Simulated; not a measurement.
Question: A sheet of C$_{2}$H (diamond (111) sheet of 2 bilayers, P-3m1 in the vacuum cell, 6 atoms) is relaxed with the unnamed program at the PBE level (PAW). What in-plane lattice and thickness result?

Answer: a = 2.531 Å; 4.75 Å between the outermost nuclei.

Band gap: 3.04 eV (direct). Valence-band maximum: at Γ. Conduction-band minimum: at Γ. Ionisation potential (Kohn–Sham): 4.11 eV. Electron affinity (Kohn–Sham): 1.08 eV. Electron effective mass, in the valley at Γ: 1.0 mₑ. Hole effective mass, in the valley at Γ: band 1: 0.77 mₑ; band 2: 0.27 mₑ.

The layer was typed in or built on a layer type; whether it exists free-standing was not checked. Symmetry was held in the PBE relaxation; its stability against distortions is not shown here.

Potentials: the later of the program's two PAW sets.
